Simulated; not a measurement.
CaF2:
```cif
data_Ca4F8
_chemical_formula_sum 'Ca4 F8'
_space_group_name_H-M_alt 'Fm-3m'
_space_group_IT_number 225
_space_group_name_Hall '-F 4 2 3'
_cell_length_a 5.32550
_cell_length_b 5.32550
_cell_length_c 5.32550
_cell_angle_alpha 90.000
_cell_angle_beta 90.000
_cell_angle_gamma 90.000
loop_
_atom_site_label
_atom_site_type_symbol
_atom_site_symmetry_multiplicity
_atom_site_Wyckoff_symbol
_atom_site_fract_x
_atom_site_fract_y
_atom_site_fract_z
_atom_site_occupancy
Ca1 Ca 4 a 0.00000 0.00000 0.00000 1
F1 F 8 c 0.25000 0.25000 0.25000 1
```
(The calculation used a cell of 3 atoms; values per cell refer to that cell.)

Relaxed with LDA.

Decompose the optical modes at the zone centre into irreducible representations, and say which are infrared and Raman allowed.

Point group m-3m: Γ_opt = T1u + T2g. Infrared: T1u. Raman: T2g.

Assign frequencies (DFPT, the unnamed program at the LDA level (PAW); without the LO–TO term).

T1u 278, T2g 339 cm⁻¹.

The cell was relaxed with LDA under the symmetry of its start; phonons on a q-mesh show no instability.

Potentials: the earlier of the program's two PAW sets. The files were generated under PBE; for other functionals the program regenerates the frozen cores, and for LDA and PBEsol the local potential too.
